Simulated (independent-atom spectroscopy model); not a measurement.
Fe₁₁MoC₄: electron backscattering and penetration

Material: Fe₁₁MoC₄, density 8.048 g/cm³ (from a DFT-relaxed cell). Monte Carlo simulation with 6000 electron tracks, free-atom Dirac elastic cross sections and the Joy-Luo stopping power; no straggling, secondaries or channelling.

Beam tilt 0° from the normal.

| beam (keV) | backscatter coefficient | mean exit energy / beam energy | depth holding 99 % of tracks (nm) | median deposition depth (nm) | radius holding 90 % of exits (nm) |
| --- | --- | --- | --- | --- | --- |
| 3 | 0.29 | 0.68 | 54 | 17 | 27 |
| 30 | 0.27 | 0.67 | 2200 | 730 | 1300 |
| 50 | 0.27 | 0.67 | 5200 | 1700 | 3100 |

Run: 2.9 s of CPU time on 1 thread of Intel(R) Xeon(R) Processor @ 2.60GHz (shared host), peak memory 0.87 GiB.
